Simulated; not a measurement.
BiB in space group P4/nmm (No. 129; B on 2c, Bi on 2a) at seven volumes, PBE (plane waves, PAW), shape and atoms relaxed at each. One row is withheld.

```tsv
V (Å³/atom)	P (GPa)
18.393	5.63
18.999	3.39
19.606	1.48
20.212	0.01
20.818	-1.00
21.425	-2.23
22.031	?
```

Problem. Fit the shown pressures and predict the withheld one.

Solution. P = (3/2)B₀(x^(7/2) − x^(5/2))[1 + (3/4)(B′ − 4)(x − 1)] with x = (V₀/V)^(2/3). Least squares on the six rows gives V₀ = 20.235 Å³/atom, B₀ = 44.5 GPa, B′ = 5.90. At V = 22.031, x = 0.9449 and P = -2.94 GPa. The run itself gave -3.39 GPa. The fit misses because the shown pressures don't follow one smooth curve: they fall less from 20.212 to 20.818 Å³/atom than over the next, equal step. In that same interval boron's relaxed height above the Bi plane drops from 0.198 to 0.169 of c. An equation of state with three parameters can't follow such an uneven internal shift, so its V₀, B₀ and B′ are rough here and extrapolation is unsafe.

A made-up cell: these elements were put on the sites of a structure type; neither database checked (COD, Materials Project) lists it. Whether it is the stable phase at ambient conditions was not checked. The PBE relaxation kept the symmetry of its start; its stability against distortions is not shown here. Scalar-relativistic: spin–orbit coupling is off unless named, which matters more the heavier the elements.

Potentials: the later of the program's two PAW sets.
